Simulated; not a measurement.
Energy ranking of BSN3 structures

Level of theory: DFT PBE, scalar-relativistic, plane waves, PAW. All cells share a 420 eV cutoff and Γ-centred k meshes spaced at most about 0.3 Å⁻¹ (about 0.25 or finer for metals, 2π included). No spin polarisation.

Formation energies are uncorrected and refer to the elements' standard structures at the same level (N₂ as a molecule).

These are static total energies at zero pressure. Only the structures computed here compete, so a lower one can exist. The reference form of S is held partly by dispersion forces, which this level lacks.

Invented guesses were relaxed alike, and ends that match in structure were merged. ΔE counts from the first row. Coordination counts N atoms around B and S (those within 1.25 times the shortest such distance or 1.15 times the sum of covalent radii, 1.27 where that leaves under three; the shortest distance is added where it exceeds 1.18 times the sum of covalent radii). The ends were matched against large subsets of the Crystallography Open Database and the Materials Project, so a missing match doesn't prove that a structure is unreported.

```
#                             reached from               type and space group  atoms  Å³/atom          coordination  ΔE (meV/atom)  gap on mesh (eV)  in databases
1                         AgNO3 type (R3m)                      R3m (No. 160)      5     16.8              B 3, S 3              0              0.00      no match
2  TiPbO3 type (Pmmm), changed on relaxing                   P4/mmm (No. 123)      5     14.2   B 4, S 4 from 2.1 Å           1008              0.00      no match
3                     TlCuCl3 type (Pm-3m)  cubic perovskite, Pm-3m (No. 221)      5      7.9  B 6, S 12 from 2.4 Å           1508              0.00      no match
```

The lowest: Space group R3m (No. 160), trigonal, a = 5.036 Å, c = 11.481 Å. Around B lie 3 N at 1.43 Å; around S lie 3 N at 1.48 Å; N is surrounded by 1 B at 1.43 Å and 1 S at 1.48 Å. Its energy over the elements is +0.52 eV/atom. It can't be a ground state, since the elements alone are lower. An observed structure of this formula, if there is one, may be missing.

```xyz
5
Lattice="2.5178 1.4537 3.8269 -2.5178 1.4537 3.8269 0.0000 -2.9073 3.8269" Properties=species:S:1:pos:R:3 pbc="T T T"
B     0.0000    0.0000    9.2621
S     0.0000    0.0000    5.4334
N     1.2826   -0.7405    5.4287
N     0.0000    1.4810    5.4287
N    -1.2826   -0.7405    5.4287
```

The second: Space group P4/mmm (No. 123), tetragonal, a = 2.947 Å, c = 8.148 Å. B has 4 N at 1.47 Å; S has 4 N at 2.08 Å; N on a site of symmetry mmm has 2 B at 1.47 Å; N on a site of symmetry 4/mmm has 4 S at 2.08 Å. Counting N atoms around B and S, the first has B 3, S 3 and the second has B 4, S 4 from 2.1 Å. Cells relaxed within their symmetry can be saddle points. Some structure types and database cells were kept out of the candidates from the start, so a known form may be missing.
